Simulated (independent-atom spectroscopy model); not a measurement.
X-ray reflectivity of CdTe / SrTiO₃

Simulated: specular X-ray reflectivity by Parratt recursion with Névot-Croce roughness and Henke factors; no beam divergence or background; θ is the grazing angle of incidence, not 2θ. Photon energy 8047.8 eV; layers from the top.

```
 layer  density (g/cm³)  thickness (nm)  roughness of its top (nm)
  CdTe             5.09             1.7                       0.57
SrTiO₃             5.12       substrate                       0.12
```

```
θ (°)  log₁₀ R
  0.1    -0.02
 0.15    -0.04
  0.2    -0.05
 0.25    -0.08
  0.3    -0.16
 0.35    -0.90
  0.4    -1.36
 0.45    -1.69
  0.5    -1.96
 0.55    -2.20
  0.6    -2.42
 0.65    -2.61
  0.7    -2.79
 0.75    -2.96
  0.8    -3.12
 0.85    -3.27
  0.9    -3.42
 0.95    -3.56
    1    -3.69
 1.05    -3.82
  1.1    -3.94
 1.15    -4.05
  1.2    -4.16
 1.25    -4.26
  1.3    -4.36
 1.35    -4.45
  1.4    -4.53
 1.45    -4.62
  1.5    -4.69
 1.55    -4.77
  1.6    -4.84
 1.65    -4.91
  1.7    -4.98
 1.75    -5.04
  1.8    -5.11
 1.85    -5.18
  1.9    -5.24
 1.95    -5.31
    2    -5.38
 2.05    -5.44
  2.1    -5.51
 2.15    -5.58
  2.2    -5.66
 2.25    -5.73
  2.3    -5.81
 2.35    -5.88
  2.4    -5.96
 2.45    -6.05
  2.5    -6.13
 2.55    -6.22
  2.6    -6.31
 2.65    -6.40
  2.7    -6.49
 2.75    -6.58
  2.8    -6.68
 2.85    -6.77
  2.9    -6.87
 2.95    -6.97
    3    -7.06
 3.05    -7.15
```

The reflectivity stays below one half from 0.35° on. Away from its ends the grid shows no minima deeper than 0.02 in log₁₀ R, and log₁₀ R is -7.1 at 3.05°.
